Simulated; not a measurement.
AcN (NiAs-type structure)

Level of theory: DFT, PBEsol, scalar-relativistic, no spin polarisation; plane waves to 600 eV with PAW datasets, Γ-centred 10×10×6 mesh, 0.05 eV Gaussian smearing. The datasets are the program's generated set soft_2.

```yaml
crystal:
  lattice:
    - [3.75016, 0.00000, 0.00000]
    - [-1.87508, 3.24773, 0.00000]
    - [0.00000, 0.00000, 6.58235]
  atoms:
    - { symbol: Ac, position: [0.00000, 0.00000, 0.00000] }
    - { symbol: Ac, position: [0.00000, 0.00000, 0.50000] }
    - { symbol: N, position: [0.33333, 0.66667, 0.25000] }
    - { symbol: N, position: [0.66667, 0.33333, 0.75000] }
```

The cell came from substitution into a structure type; whether the compound takes it is for experiment to say.

Cell and atoms are those of this level's equilibrium.

The cell has space group P6_3/mmc (read at 0.01 Å). In it the stress is 0.03, 0.03, -0.11, 0.00, 0.00, 0.00 GPa, so the shape isn't fully relaxed, and the largest force component 0.000 eV/Å. Each change below starts from this cell, without further relaxation. Stress is in GPa, positive in compression, in the order xx, yy, zz, yz, xz, xy; energies are counted from the cell above and are free energies with the smearing's entropy, which match forces and stress in a metal.

Task: One atom was moved along a Cartesian axis, and these forces appeared. Which atom, and about how far?
```
atom  Fx (eV/Å)      Fy      Fz
 Ac1     -0.024   0.008  -0.085
 Ac2     -0.024   0.008   0.085
  N3     -0.182  -0.019   0.000
  N4      0.229   0.003   0.000
```

Result: Atom 3 (N) is moved by 0.12 Å along x; the energy changes by 10.6 meV per cell.

Task: A single strain component, atoms carried along, gave the stress 0.00, 0.08, -0.09, 0.00, 0.00, 1.27. Which component, and about how large?

Result: An engineering strain of -2 % in xy; the energy changes by 6.4 meV per cell.

No spin–orbit coupling, a notable omission for heavy elements.

Timing: 3 timed runs behind this (PBEsol single point; inputs of 4 atoms) needed 14 to 22 s of wall time each, on 4 threads (processor not recorded). The program was a development build.
